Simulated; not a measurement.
FeS2 (marcasite type, space group Pnnm)

```xyz
6
Lattice="4.3675 0.0000 0.0000 0.0000 5.3332 0.0000 0.0000 0.0000 3.3445" Properties=species:S:1:pos:R:3 pbc="T T T"
Fe     2.1837     2.6666     1.6722
Fe     0.0000     0.0000     0.0000
S      3.0886     4.6633     1.6722
S      0.9049     3.3364     0.0000
S      3.4626     1.9967     0.0000
S      1.2789     0.6698     1.6722
```

Scan: atom 4 (S, nearest neighbour Fe at 2.192 Å; its periodic images, 3.3 Å or more away, move with it) is displaced towards the nearest neighbour, direction (-0.413, 0.911, 0.000) in Cartesian axes, by s. The other atoms stay.

Method: PBEsol (plane waves to 420 eV, PAW, scalar-relativistic). k mesh 6×5×8 (Γ-centred), Fermi-Dirac smearing 0.05 eV. E stands for the smeared free energy. Left out: 1 of 11 points, with atoms too close for the PAW data. FeS2 is run without spin polarisation. FeS2 was relaxed with its symmetry unable to fall. Relaxed FeS2 has the space group of a phase filed in the COD or a table of measured cells, and wasn't matched to it further. The PAW data are the program's earlier set. ΔE is measured from the undisplaced structure.

```tsv
s (Å)	ΔE (meV/cell)
-0.440	withheld
-0.352	991
-0.264	569
-0.176	258
-0.088	66
0.000	0
0.088	71
0.176	302
0.264	729
0.352	1410
```

Problem. Fit a polynomial form (powers 2, 3, 4) to the given rows and predict ΔE at s = -0.440.

Solution. Least squares on the 9 given rows: ΔE = (8824)·s² + (4725)·s³ + (6982)·s⁴, in meV/cell with s in Å; root-mean-square residual 4.1 meV/cell. At -0.440 the fit gives 1568 meV/cell; the calculation gives 1515 meV/cell, so the extrapolation is off by 53 (+3.5 %). The quadratic term alone would give 1708 meV/cell.

(For displaced atoms, the force is minus the slope of the energy, and its curvature is a force constant, which sets phonon frequencies.)
